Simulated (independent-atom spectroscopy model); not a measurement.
Core-loss edges of SrAl₃P₂H₇O₁₄

Material: SrAl₃P₂H₇O₁₄, density 3.157 g/cm³ (from a DFT-relaxed cell). Simulated for a thin specimen: atoms × partial cross section (first Born approximation, Dirac-Hartree-Slater continuum), single scattering, no white lines or giant resonances. The tabulated P 2p energy lies about 5 eV above that of elemental phosphorus, near the values of phosphates. Listed are K, p, d and f edges from 35 to 3200 eV; where a pair is split by more than 0.35 of the window only the lower edge is given, and overlap of windows is ignored.

Conditions: 200 keV beam, collection semi-angle 50 mrad, window 200 eV.

```
edge (eV)  assignment  relative intensity  cross section (b)
       72     Al L2,3               100.0             171000
      134     Sr M4,5                21.8             112000
      135      P L2,3                36.5              93800
      270     Sr M2,3                 2.6              13500
      532         O K                 9.3               3390
     1559        Al K                0.23                393
     1940     Sr L2,3                0.15                758
     2146         P K               0.073                188
```

Q: How do the shares of the listed intensity compare with the atomic fractions?

A: Al: 58.7 % of the intensity, 11.1 % of the atoms; P: 21.5 % of the intensity, 7.4 % of the atoms; Sr: 14.4 % of the intensity, 3.7 % of the atoms; O: 5.4 % of the intensity, 51.9 % of the atoms. Partial cross sections fall steeply with edge energy. No peak is listed for H (not excited, outside the range or under the cut).
